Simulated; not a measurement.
MnSO4:
```cif
data_Mn2O8S2
_chemical_formula_sum 'Mn2 S2 O8'
_space_group_name_H-M_alt 'P 1'
_space_group_IT_number 1
_cell_length_a 4.81906
_cell_length_b 4.81906
_cell_length_c 6.79578
_cell_angle_alpha 90.000
_cell_angle_beta 90.000
_cell_angle_gamma 113.485
loop_
_space_group_symop_operation_xyz
  'x, y, z'
loop_
_atom_site_label
_atom_site_type_symbol
_atom_site_fract_x
_atom_site_fract_y
_atom_site_fract_z
_atom_site_occupancy
Mn1 Mn 0.00000 0.00000 0.00000 1
Mn2 Mn 0.00000 0.00000 0.50000 1
S1 S 0.64708 0.35292 0.75000 1
S2 S 0.35292 0.64708 0.25000 1
O1 O 0.23137 0.30797 0.25000 1
O2 O 0.76863 0.69203 0.75000 1
O3 O 0.30797 0.23137 0.75000 1
O4 O 0.69203 0.76863 0.25000 1
O5 O 0.25318 0.74682 0.42971 1
O6 O 0.74682 0.25318 0.57029 1
O7 O 0.74682 0.25318 0.92971 1
O8 O 0.25318 0.74682 0.07029 1
```
The run started spin-polarised and ended ferromagnetic (10 μB per cell).

Relaxed with r²SCAN.

### Question
Which orbitals make up the states near the band edges in DFT-r²SCAN with PAW potentials?

### Answer
Top 1 eV of the valence band: Mn 3d 65 %, O 2p 30 %. Bottom 1 eV of the conduction band: Mn 3d 94 %. Projections are on Löwdin-orthogonalised atomic valence shells; empty p or d shells of many metals are not among them.

### Question
Tabulate the density of states.

### Answer
States/eV per cell of 12 atoms, in 0.25 eV bins, energy from the valence-band maximum.

| E (eV) | total | O 2p | Mn 3d | S 3p |
|---|---|---|---|---|
| -7.85 | 0.00 | 0.00 | 0.00 | 0.00 |
| -7.60 | 0.00 | 0.00 | 0.00 | 0.00 |
| -7.35 | 0.00 | 0.00 | 0.00 | 0.00 |
| -7.10 | 0.00 | 0.00 | 0.00 | 0.00 |
| -6.85 | 0.00 | 0.00 | 0.00 | 0.00 |
| -6.60 | 0.00 | 0.00 | 0.00 | 0.00 |
| -6.35 | 1.11 | 0.92 | 0.08 | 0.02 |
| -6.10 | 5.37 | 4.55 | 0.39 | 0.07 |
| -5.85 | 12.04 | 10.26 | 0.97 | 0.16 |
| -5.60 | 12.32 | 10.80 | 0.70 | 0.19 |
| -5.35 | 11.95 | 10.56 | 0.60 | 0.20 |
| -5.10 | 8.72 | 7.58 | 0.57 | 0.16 |
| -4.85 | 7.72 | 6.82 | 0.45 | 0.11 |
| -4.60 | 12.88 | 11.69 | 0.49 | 0.18 |
| -4.35 | 6.76 | 6.22 | 0.16 | 0.11 |
| -4.10 | 1.28 | 1.16 | 0.05 | 0.03 |
| -3.85 | 1.02 | 0.77 | 0.23 | 0.01 |
| -3.60 | 3.51 | 2.57 | 0.86 | 0.01 |
| -3.35 | 8.13 | 6.22 | 1.75 | 0.02 |
| -3.10 | 12.33 | 10.78 | 1.32 | 0.02 |
| -2.85 | 12.98 | 12.06 | 0.73 | 0.02 |
| -2.60 | 7.98 | 7.26 | 0.61 | 0.01 |
| -2.35 | 5.66 | 2.48 | 3.09 | 0.02 |
| -2.10 | 7.88 | 0.80 | 6.97 | 0.03 |
| -1.85 | 8.60 | 1.98 | 6.50 | 0.02 |
| -1.60 | 4.19 | 1.36 | 2.75 | 0.01 |
| -1.35 | 2.22 | 0.34 | 1.73 | 0.03 |
| -1.10 | 3.72 | 0.82 | 2.66 | 0.05 |
| -0.85 | 2.70 | 0.68 | 1.85 | 0.03 |
| -0.60 | 4.42 | 1.30 | 2.89 | 0.02 |
| -0.35 | 2.00 | 0.69 | 1.23 | 0.01 |
| -0.10 | 0.52 | 0.20 | 0.30 | 0.00 |
| 0.15 | 0.00 | 0.00 | 0.00 | 0.00 |
| 0.40 | 0.00 | 0.00 | 0.00 | 0.00 |
| 0.65 | 0.00 | 0.00 | 0.00 | 0.00 |
| 0.90 | 0.00 | 0.00 | 0.00 | 0.00 |
| 1.15 | 0.00 | 0.00 | 0.00 | 0.00 |
| 1.40 | 0.00 | 0.00 | 0.00 | 0.00 |
| 1.65 | 0.00 | 0.00 | 0.00 | 0.00 |
| 1.90 | 0.00 | 0.00 | 0.00 | 0.00 |
| 2.15 | 0.00 | 0.00 | 0.00 | 0.00 |
| 2.40 | 0.00 | 0.00 | 0.00 | 0.00 |
| 2.65 | 0.05 | 0.00 | 0.04 | 0.00 |
| 2.90 | 0.99 | 0.01 | 0.90 | 0.01 |
| 3.15 | 2.11 | 0.03 | 1.96 | 0.02 |
| 3.40 | 2.74 | 0.05 | 2.55 | 0.03 |
| 3.65 | 15.27 | 0.36 | 14.41 | 0.11 |
| 3.90 | 3.19 | 0.07 | 2.93 | 0.02 |
| 4.15 | 4.66 | 0.14 | 3.74 | 0.20 |
| 4.40 | 3.68 | 0.17 | 2.78 | 0.12 |
| 4.65 | 5.04 | 0.34 | 3.97 | 0.09 |
| 4.90 | 3.22 | 0.27 | 2.43 | 0.05 |
| 5.15 | 1.10 | 0.11 | 0.39 | 0.04 |
| 5.40 | 1.03 | 0.10 | 0.05 | 0.09 |
| 5.65 | 1.38 | 0.15 | 0.04 | 0.14 |
| 5.90 | 1.75 | 0.21 | 0.04 | 0.17 |
| 6.15 | 2.04 | 0.26 | 0.04 | 0.22 |
| 6.40 | 2.13 | 0.30 | 0.04 | 0.27 |
| 6.65 | 2.27 | 0.38 | 0.04 | 0.39 |
| 6.90 | 3.32 | 0.60 | 0.06 | 0.69 |
| 7.15 | 5.42 | 1.06 | 0.09 | 1.27 |
| 7.40 | 5.30 | 1.15 | 0.08 | 1.48 |

Space group Cmcm. The first step of the workflow began from a Materials Project structure, measured or hypothetical; the Crystallography Open Database files this formula in space group No. 63, but the cells were not matched. Its standing as an ambient phase is unchecked. Symmetry was held in the r²SCAN relaxation; its stability against distortions is not shown here. The results are for the ferromagnetic state, which is not the lowest found: of 2 collinear starts compared on coarse meshes, the antiferromagnetic one lay slightly lower in energy and had a wider gap (3.71 eV against 2.69 eV). The program gave a warning on the electronic state. No Hubbard U is applied.

Potentials: the later of the program's two PAW sets.
